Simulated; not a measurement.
Interlayer sliding in a free bilayer taken from bulk ZrSe2 (CdI2 type): the upper half of the atoms below is shifted in the plane.

```
CELL_PARAMETERS angstrom
      3.73508     0.00000     0.00000
      1.86754     3.23468     0.00000
      0.00000     0.00000    24.22907
ATOMIC_POSITIONS crystal
  Se 0.66667 0.66667 0.30870
  Zr 0.00000 0.00000 0.37493
  Se 0.33333 0.33333 0.44096
  Se 0.66667 0.66667 0.55904
  Zr 0.00000 0.00000 0.62507
  Se 0.33333 0.33333 0.69130
```

In-plane vectors a = (3.735, 0.000) Å, b = (1.868, 3.235) Å, area 12.08 Å². The shift is s times the vector a (length 3.735 Å), so s = 1 restores the start. Atoms relax along the normal only. γ = [E(shift) − E(0)] / area.

Calculation: PBE-D3(BJ) (plane waves to 420 eV, PAW, scalar-relativistic). k mesh 14×14×1 (Γ-centred), Fermi-Dirac smearing 0.05 eV. Energies are extrapolated to zero smearing. Forces were relaxed to 0.02 eV/Å only, which leaves the soft interlayer gap uncertain by some hundredths of an Å. At this level the bands of ZrSe2 touch or barely overlap; measurements give the solid a gap. ZrSe2 is run without spin polarisation. ZrSe2 was relaxed with its symmetry unable to fall. The zero of γ is zero shift.

Q: What γ (mJ/m²) and gap between the layers (Å) does the calculation give at s = 0.167, 0.250, 0.333, 0.500, 0.583, 0.833?

A: 
```
s      γ (mJ/m²)  gap between the layers (Å)
-----  ---------  --------------------------
0.167         38                        2.98
0.250         67                        3.08
0.333         89                        3.19
0.500        107                        3.25
0.583        103                        3.24
0.833         38                        2.98
```

(The slope of γ gives the shear force per area between the displaced halves; near zero shift its curvature is an elastic stiffness.)
